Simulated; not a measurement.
Data:

Si₂N₂O:
```
CELL_PARAMETERS angstrom
      4.46074    -2.75861     0.00000
      4.46074     2.75861     0.00000
      0.00000     0.00000     4.86510
ATOMIC_POSITIONS crystal
  Si 0.02568 0.32750 0.27109
  Si 0.97432 0.67250 0.77109
  Si 0.67250 0.97432 0.27109
  Si 0.32750 0.02568 0.77109
  N  0.09410 0.34219 0.61626
  N  0.90590 0.65781 0.11626
  N  0.65781 0.90590 0.61626
  N  0.34219 0.09410 0.11626
  O  0.78774 0.21226 0.21804
  O  0.21226 0.78774 0.71804
```

This is the PBEsol-relaxed structure.

All from PBEsol (plane waves, PAW), unless another level is named. Estimate the hole effective mass.

1.7, 2.6, 3.4 mₑ (principal values).

What about the HSE06 gap on the PBEsol cell?

6.54 eV.

What about the band gap?

4.94 eV (direct).

Give the valence-band maximum.

at Γ.

Space group Cmc2_1. The workflow started from a Materials Project entry (that database holds measured and hypothetical structures alike); the Crystallography Open Database files this formula in space group No. 36, but the cells were not matched. Whether it is the stable phase at ambient conditions was not checked. The cell was relaxed with PBEsol under the symmetry of its start; its stability against distortions is not shown here.

Potentials: the earlier of the program's two PAW sets. The files were generated under PBE; for other functionals the program regenerates the frozen cores, and for LDA and PBEsol the local potential too.
